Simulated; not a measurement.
Ta2BN, first-principles data

Ta$_{2}$BN:
```
CELL_PARAMETERS angstrom
      1.58013     0.91229     5.18288
     -1.58013     0.91229     5.18288
      0.00000    -1.82457     5.18288
ATOMIC_POSITIONS crystal
  Ta 0.74762 0.74762 0.74762
  Ta 0.25238 0.25238 0.25238
  N  0.50000 0.50000 0.50000
  B  0.00000 0.00000 0.00000
```

Space group R-3m (No. 166); conventional cell a = b = 3.160 Å, c = 15.549 Å, α = β = 90.00°, γ = 120.00°.

Method: PBEsol (plane waves, PAW). Geometry: relaxed at this level of theory. Other levels are named where they apply.

### Cell and energy

```yaml
volume_per_atom: 11.21 Å³
density: 14.32 g/cm³
Formation energy from the elements (no fitted shifts): -0.88 eV/atom
```

### Electronic structure

```yaml
electronic_character: metallic (no gap)
Density of states at the Fermi level: 0.30 states/eV per atom (mean over ±0.08 eV)
Gap with spin–orbit coupling: none (metallic)
```

### Mechanics

```yaml
Bulk modulus (Birch–Murnaghan fit): 301 GPa
Pressure derivative B′: 4.3
```

### Phonons

```yaml
highest_zone_centre_frequency: 21.73 THz
zone_centre_stability: no imaginary mode at Γ
```

The start of the workflow was typed in or built on a structure type; neither database checked (COD, Materials Project) lists it. Its standing as an ambient phase is unchecked. The PBEsol relaxation kept the symmetry of its start. No spin polarisation was allowed. As this level gives no gap, phonon frequencies hold no LO–TO term and depend on the k-mesh and smearing (Fermi–Dirac, 0.1 eV here). The references are the lowest solids computed at this level, not always the standard phases (solids in place of the gases). Spin–orbit coupling is left out wherever it is not named.

Potentials: the earlier of the program's two PAW sets. The files were generated under PBE; for other functionals the program regenerates the frozen cores, and for LDA and PBEsol the local potential too.
